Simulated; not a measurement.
Data:

Starting cell, TiPbO$_{3}$ (cubic perovskite):

```
TiPbO3
1.0
    3.96654     0.00000     0.00000
    0.00000     3.96654     0.00000
    0.00000     0.00000     3.96654
Pb Ti O
1 1 3
Direct
  0.00000   0.00000   0.00000
  0.50000   0.50000   0.50000
  0.00000   0.50000   0.50000
  0.50000   0.50000   0.00000
  0.50000   0.00000   0.50000
```

The atoms are displaced by Q × the pattern below (from a DFPT mode at Γ, largest move 1; Q in Å), at fixed cell. It is one choice among 3 degenerate patterns.

| atom | x | y | z |
|---|---|---|---|
| Pb1 | 0.000 | 0.000 | -0.086 |
| Ti2 | 0.000 | 0.000 | -0.535 |
| O3 | 0.000 | 0.000 | 0.859 |
| O4 | 0.000 | 0.000 | 1.000 |
| O5 | 0.000 | 0.000 | 0.859 |

Computed with PBE (plane waves to 420 eV, PAW, scalar-relativistic). k mesh 8×8×8 (Γ-centred), fixed occupations. Spin-orbit coupling is left out, though Pb is heavy. The PAW data are the program's earlier set. This is a high-temperature form of TiPbO3. TiPbO3 is run without spin polarisation. TiPbO3 was relaxed with its symmetry unable to fall. ΔE is measured from the undisplaced structure.

The scan covers Q from -0.176 to 0.176 Å in 13 points.

Which space group does the distorted structure have?

P4mm (No. 99), lowered from Pm-3m.

Is the energy the same for equal positive and negative displacements?

Even: the same for both signs.

Is this a single well or a double well?

A double well: the undisplaced structure is a maximum between two minima.

By a smooth curve, how deep is the well, measured from the undisplaced structure?

15.3 meV/cell, cell held fixed.

What is the energy change at Q = 0.176 Å?

74.5 meV/cell.

(A displaced cell: forces are minus the slopes of the energy, force constants its curvatures, and phonons follow from these.)
